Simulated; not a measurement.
NdSb: a bulk modulus from differences

The cell was reached from a generator's guess, though it ends in a space group that the part of the Crystallography Open Database at hand lists for this formula.

Computed with DFT PBE, scalar-relativistic, plane waves, PAW, and for the lanthanide a 4f-in-core norm-conserving potential. The final run on the 2-atom cell used 660 eV, a Γ-centred 12×12×12 mesh, 0.10 eV smearing and no spin polarisation.

```cif
data_structure
_symmetry_space_group_name_H-M 'P 1'
_symmetry_Int_Tables_number 1
_cell_length_a 4.5151
_cell_length_b 4.5151
_cell_length_c 4.5151
_cell_angle_alpha 60.000
_cell_angle_beta 60.000
_cell_angle_gamma 60.000
_cell_volume 65.09
loop_
_atom_site_label
_atom_site_type_symbol
_atom_site_fract_x
_atom_site_fract_y
_atom_site_fract_z
_atom_site_occupancy
Nd1 Nd 0.00000 0.00000 0.00000 1
Sb1 Sb 0.50000 0.50000 0.50000 1
```

The cell was set to several volumes, with shape and atoms relaxed at each where symmetry leaves them free. Pressure is positive in compression, and energies count from the lowest row. No row has a gap on its mesh.

```tsv
row	V (Å³/atom)	P (GPa)	ΔE (meV/atom)
1	28.638	9.31	101.9
2	29.614	?	?
3	30.591	3.95	22.9
4	31.567	1.82	5.4
5	32.543	0.00	0.0
6	33.520	-1.57	4.9
7	34.496	-2.91	18.6
8	35.798	-4.41	48.6
```

Question: Find B = −V·ΔP/ΔV from rows 4 and 6 and from rows 1 and 3, and from the two its slope B′ and its value B0 at zero pressure.

Answer: Rows 4 and 6 give −(31.567 + 33.520)/2 × (-1.57 − (1.82))/(33.520 − 31.567) = 56.5 GPa at a mean pressure of 0.12 GPa. Rows 1 and 3 give −(28.638 + 30.591)/2 × (3.95 − (9.31))/(30.591 − 28.638) = 81.3 GPa at a mean pressure of 6.63 GPa. So B′ = (81.3 − 56.5)/(6.63 − (0.12)) = 3.81 and B0 = 56.5 − 3.81 × (0.12) = 56.0 GPa. A third-order Birch–Murnaghan fit to all the energies gives B0 = 56.2 GPa and B′ = 4.0.

Question: Estimate the pressure and energy of row 2.

Answer: From row 5, V0 = 32.543 × (1 + (0.00)/56.0) = 32.543 Å³/atom. Murnaghan's form P = (B0/B′)·[(V0/V)^B′ − 1] gives (56.0/3.81) × [(32.543/29.614)^3.81 − 1] = 6.36 GPa; the computed pressure is 6.42 GPa, so the estimate is off by -0.06 GPa. The work of compression from row 3, with the mean of the two pressures, gives ΔE = 22.9 + (6.36 + 3.95)/2 × (30.591 − 29.614)/160.2 × 1000 = 54.3 meV/atom (1 eV/Å³ = 160.2 GPa); the computed value is 54.2 meV/atom.

Spin–orbit coupling, which can matter for Sb, is left out. All volumes keep the k mesh of the relaxed cell. A later test with randomly moved atoms came back to the same energy, though modes that don't fit the test's cell weren't probed.

The lanthanide is trivalent by construction, without f bands, f moments or other valences.

Wall times with 2 atoms in the input, where recorded: PBE single point (7 runs), 5.2 to 6.3 s each; PBE cell relaxation (2 runs), 25 to 31 s each. They ran on one thread of Intel Xeon Platinum 8375C (Ice Lake). Launch command: `dft run input.yaml --threads 1 --pin off --max-ram 2816MiB --backend cpu --events-out ev --progress --plain --runs-dir out`. The times give a sense of scale, and aren't a controlled comparison. The hosts were shared, so the times are rough. The program was a development build.
